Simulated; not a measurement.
## Cs3Sb: rattling a relaxed structure

Computed with an electronic-structure code, DFT PBE, scalar-relativistic, plane waves, PAW. Cutoff 420 eV; k points 8×8×8 on the computed 4-atom cell (Γ-centred); Gaussian smearing, width 0.10 eV; no spin polarisation.

The cell below (4 atoms, Pm-3m (No. 221)) is relaxed within its symmetry. It is a trial structure, and others of Cs3Sb can lie lower.

```xyz
4
Lattice="5.9740 0.0000 0.0000 0.0000 5.9740 0.0000 0.0000 0.0000 5.9740" Properties=species:S:1:pos:R:3 pbc="T T T"
Cs    0.0000    2.9870    2.9870
Cs    2.9870    0.0000    2.9870
Cs    2.9870    2.9870    0.0000
Sb    0.0000    0.0000    0.0000
```

For the test a repeat of it with 8 atoms was strained at random by about 1.5 %, the atoms were moved at random (σ = 0.10 Å), and all was relaxed without symmetry on a coarse k mesh with 0.1 eV smearing.

The k mesh leaves about 4 meV/atom of noise in metals. Spin–orbit coupling is left out.

Question: Does it come back?

Answer: It returns to Pm-3m (No. 221), within 1 meV/atom of the start's energy. So it is a local minimum, stable against the distortions that fit this cell and this draw; softer or longer ones aren't excluded.

Cost: 3 runs of about 5.1 core-minutes in all, on Arm Neoverse V1 (shared hosts).